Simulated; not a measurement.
As:
```yaml
crystal:
  lattice:
    - [5.54344, 0.00000, 0.00000]
    - [0.00000, 6.48083, 0.00000]
    - [0.00000, 0.00000, 29.00000]
  atoms:
    - { symbol: As, position: [0.50000, 0.35256, 0.52697] }
    - { symbol: As, position: [0.50000, 0.64744, 0.47303] }
    - { symbol: As, position: [0.77096, 0.15373, 0.47526] }
    - { symbol: As, position: [0.77096, 0.84627, 0.52474] }
    - { symbol: As, position: [0.22904, 0.15373, 0.47526] }
    - { symbol: As, position: [0.22904, 0.84627, 0.52474] }
```
The layer is periodic in x and y and isolated along z.

Relaxed with r²SCAN+D4. Special points in fractions of this cell's reciprocal vectors: Γ (0.000, 0.000, 0.000); X (0.500, 0.000, 0.000); S (0.500, 0.500, 0.000); Y (0.000, 0.500, 0.000).

List the band energies nearest the valence-band maximum at these points for r²SCAN+D4 in a plane-wave PAW code.

In eV from the valence-band maximum; about four levels below and three above (degenerate sets whole), none deeper than 8.9 eV; points with the same levels are listed once.

```
k                    below           above
-  -----------------------  --------------
Γ  -1.97 -1.64 -1.23 -0.39  1.75 2.73 2.74
X   -1.48 -0.97 -0.78 0.00  0.56 1.16 1.93
S  -0.99 -0.97 -0.81 -0.35  0.25 1.18 1.76
Y  -1.54 -1.44 -1.33 -0.60  1.38 2.67 2.78
```

Space group P2/m. The layer was typed in or built on a layer type; whether it exists free-standing was not checked. The cell was relaxed with r²SCAN+D4 under the symmetry of its start; its stability against distortions is not shown here. Spin–orbit coupling is left out wherever it is not named.

Potentials: the later of the program's two PAW sets.
